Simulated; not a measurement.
N: computed property card

N:
```yaml
crystal:
  lattice:
    - [3.79550, 0.00000, 0.00000]
    - [-1.89775, 3.28700, 0.00000]
    - [0.00000, 0.00000, 7.50291]
  atoms:
    - { symbol: N, position: [0.33333, 0.66667, 0.32345] }
    - { symbol: N, position: [0.66667, 0.33333, 0.67655] }
    - { symbol: N, position: [0.66667, 0.33333, 0.82345] }
    - { symbol: N, position: [0.33333, 0.66667, 0.17655] }
```

Space group P6_3/mmc (No. 194); conventional cell a = 3.795 Å, b = 3.795 Å, c = 7.503 Å, α = 90.00°, β = 90.00°, γ = 120.00°.

Method: PBE+D3(BJ) in a plane-wave PAW code. Geometry: relaxed at this level of theory. Other levels are named where they apply.

Cell and energy:

```
Property              Value
---------------  ----------
Volume per atom    23.40 Å³
Density          0.99 g/cm³
```

Electronic structure:

```
Property                                                                                Result
----------------------------------------  ----------------------------------------------------
Band gap                                                                    7.12 eV (indirect)
Valence-band maximum                      off the standard path, at k = (-0.094, 0.167, 0.000)
Conduction-band minimum                                            at M (3 equivalent valleys)
Smallest direct gap on the standard path                                               7.22 eV
```

Mechanics:

```
Property                                                                               Result
-------------------------------------  ------------------------------------------------------
Bulk modulus (Birch–Murnaghan fit)                                                    2.5 GPa
Pressure derivative B′                                                                    7.0
Elastic constants (relaxed ions, GPa)  C11 = 3.6, C12 = 1.9, C13 = 1.7, C33 = 5.4, C44 = -1.7
Mechanical stability                                   unstable (C has a negative eigenvalue)
```

The first step of the workflow began from a Materials Project structure, measured or hypothetical; the Crystallography Open Database copy checked does not list it. It is not the usual solid phase (space group No. 205). The PBE+D3(BJ) relaxation kept the symmetry of its start. The substance is a gas or liquid at ambient conditions.

Potentials: the later of the program's two PAW sets.
